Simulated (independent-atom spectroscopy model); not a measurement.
# X-ray reflectivity of La / Sn / Sc / Be / Al₂O₃

Model calculation of the specular X-ray reflectivity by Parratt recursion with Névot-Croce roughness and Henke factors; no beam divergence or background; θ is the grazing angle of incidence, not 2θ. Photon energy 6930.3 eV; layers from the top.

```
layer  density (g/cm³)  thickness (nm)  roughness of its top (nm)
   La             6.08            1.68                       0.35
   Sn             7.04            4.61                       0.56
   Sc             2.59              13                       0.16
   Be             1.59            7.02                       0.52
Al₂O₃             3.95       substrate                        0.3
```

(θ (°), log₁₀ R): (0.090, -0.04), (0.130, -0.06), (0.170, -0.08), (0.210, -0.11), (0.250, -0.17), (0.290, -0.37), (0.330, -0.25), (0.370, -0.73), (0.410, -0.79), (0.450, -0.66), (0.490, -0.77), (0.530, -1.08), (0.570, -1.43), (0.610, -1.47), (0.650, -1.48), (0.690, -1.69), (0.730, -2.12), (0.770, -2.52), (0.810, -2.51), (0.850, -2.64), (0.890, -3.20), (0.930, -3.60), (0.970, -3.01), (1.010, -2.96), (1.050, -3.41), (1.090, -3.86), (1.130, -3.02), (1.170, -2.72), (1.210, -2.73), (1.250, -2.96), (1.290, -3.34), (1.330, -3.34), (1.370, -3.16), (1.410, -3.19), (1.450, -3.47), (1.490, -4.05), (1.530, -4.25), (1.570, -4.01), (1.610, -4.12), (1.650, -4.48), (1.690, -4.27), (1.730, -3.98), (1.770, -4.03), (1.810, -4.47), (1.850, -4.58), (1.890, -3.94), (1.930, -3.68), (1.970, -3.67), (2.010, -3.87), (2.050, -4.15), (2.090, -4.11), (2.130, -3.94), (2.170, -3.95), (2.210, -4.17), (2.250, -4.64), (2.290, -4.88), (2.330, -4.65), (2.370, -4.65), (2.410, -4.96), (2.450, -5.34)

The reflectivity stays below one half from 0.37° on. Away from its ends the grid shows 10 minima deeper than 0.02 in log₁₀ R, and log₁₀ R is -5.3 at 2.45°.
